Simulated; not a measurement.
AuRh₂:
```xyz
3
Lattice="4.5582 0.0000 0.0000 -2.2791 3.9475 0.0000 0.0000 0.0000 26.0000" Properties=species:S:1:pos:R:3 pbc="T T F"
Au     0.0000     0.0000    13.0000
Rh     0.0000     2.6317    13.0000
Rh     2.2791     1.3158    13.0000
```
The run is spin-polarised.
The layer is periodic in x and y and isolated along z.

Relaxed with PBE.

Q: All from PBE in a plane-wave PAW code, unless another level is named. Give the net moment.

A: 0.71 μB per atom.

Q: Give the magnetic order.

A: ferromagnetic.

Space group P6/mmm. The layer was typed in or built on a layer type; whether it exists free-standing was not checked. It is flat by the symmetry kept. The cell was relaxed with PBE under the symmetry of its start; whether a distortion lowers the energy is not shown. The final state is ferromagnetic, chosen from 4 collinear starts compared on coarse meshes (ties went to the first, and starts can fall back to one state), not a proven ground state. Other orbital occupations within this spin state were not tried. Scalar-relativistic: spin–orbit coupling is off unless named, which matters more the heavier the elements.

Potentials: the later of the program's two PAW sets.
